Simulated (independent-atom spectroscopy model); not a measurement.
## Angle-resolved photoemission from 0.6 nm CeO₂ on SrTiO₃

Simulated: angle-resolved photoelectron peak ratio of a uniform film on a substrate, with effective attenuation lengths from TPP-2M inelastic mean free paths (nominal band gaps) corrected for elastic scattering by the single-scattering albedo, Dirac-Hartree-Slater cross sections, magic-angle geometry in the dipole approximation. Angles are from the surface normal. Film CeO₂ (6.41 g/cm³) on SrTiO₃ (5.12 g/cm³), photon energy 1253.6 eV, peaks Ce 3d5/2 (film) and Ti 2p3/2 (substrate).

Attenuation lengths: 0.705 nm for the film peak in the film, 1.25 nm for the substrate peak in the film and 1.37 nm in the substrate.

The ratio is R = R∞·[1 − exp(−d/(L_f cos θ))]/exp(−d/(L_s cos θ)), with L_f and L_s the first two lengths and R∞ = 3.823 the ratio of the bulk signals, which holds the third.

| emission angle (°) | film/substrate ratio |
| --- | --- |
| 0 | 3.54 |
| 10 | 3.60 |
| 20 | 3.79 |
| 30 | 4.16 |
| 40 | 4.79 |
| 45 | 5.27 |
| 50 | 5.91 |
| 55 | 6.82 |
